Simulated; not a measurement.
Given:

Ba2HfO4:
```
Ba2HfO4
1.0
   -2.07339     2.07339     6.66705
    2.07339    -2.07339     6.66705
    2.07339     2.07339    -6.66705
Ba Hf O
2 1 4
Direct
  0.35264   0.35264   0.00000
  0.64736   0.64736   0.00000
  0.00000   0.00000   0.00000
  0.50000   0.00000   0.50000
  0.00000   0.50000   0.50000
  0.15739   0.15739   0.00000
  0.84261   0.84261   0.00000
```

This is the PBEsol-relaxed structure. Cartesian axes are those of the cell as given.

Problem. All from PBEsol in a plane-wave PAW code, unless another level is named. Predict the Poisson's ratio.

Solution. 0.28.

Problem. And the elastic constants (relaxed ions, GPa)?

Solution. C11 = 245, C12 = 57.7, C13 = 70.0, C33 = 206, C44 = 45.0, C66 = 63.8.

Space group I4/mmm. The workflow started from a Materials Project entry (that database holds measured and hypothetical structures alike); the Crystallography Open Database copy checked does not list it. Its standing as an ambient phase is unchecked. The PBEsol relaxation kept the symmetry of its start; its stability against distortions is not shown here. No spin polarisation was allowed. Spin–orbit coupling is left out wherever it is not named.

Potentials: the later of the program's two PAW sets.
